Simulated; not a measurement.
MgCO₃:
```
CELL_PARAMETERS angstrom
      2.32426     1.34191     4.97666
     -2.32426     1.34191     4.97666
      0.00000    -2.68382     4.97666
ATOMIC_POSITIONS crystal
  Mg 0.00000 0.00000 0.00000
  Mg 0.50000 0.50000 0.50000
  C  0.25000 0.25000 0.25000
  C  0.75000 0.75000 0.75000
  O  0.25000 0.97282 0.52718
  O  0.75000 0.02718 0.47282
  O  0.52718 0.25000 0.97282
  O  0.47282 0.75000 0.02718
  O  0.97282 0.52718 0.25000
  O  0.02718 0.47282 0.75000
```

Relaxed with PBEsol. Special points in fractions of this cell's reciprocal vectors: Γ (0.000, 0.000, 0.000); T (0.500, 0.500, 0.500); H2 (0.785, 0.215, 0.500); H0 (0.500, -0.215, 0.215); L (0.500, 0.000, 0.000); S0 (0.358, -0.358, 0.000); S2 (0.642, 0.000, 0.358); F (0.500, 0.000, 0.500).

### Question
List the band energies nearest the valence-band maximum at these points for PBEsol (plane waves, PAW).

### Answer
In eV from the valence-band maximum; about four levels below and three above (degenerate sets whole), none deeper than 8.9 eV; points with the same levels are listed once.

```tsv
k	below	above
Γ	-1.44 -1.44 -0.89 -0.42 -0.42	5.38 5.86 6.14
T	-0.99 -0.99 -0.99 -0.99	5.12 5.12 8.51 8.51
H2	-1.00 -1.00 -0.06 -0.06	5.90 5.90 9.36 9.36
L	-1.09 -1.09 -0.11 -0.11	5.75 5.75 9.02 9.02
S0	-1.14 -0.90 -0.03 -0.01	5.89 5.94 9.14
F	-1.26 -0.76 -0.19 -0.11	5.75 6.09 8.71
```

Space group R-3c. The first step of the workflow began from a Materials Project structure, measured or hypothetical; the Crystallography Open Database files this formula in space group No. 167, but the cells were not matched. Its standing as an ambient phase is unchecked. Symmetry was held in the PBEsol relaxation; its stability against distortions is not shown here.

Potentials: the later of the program's two PAW sets.
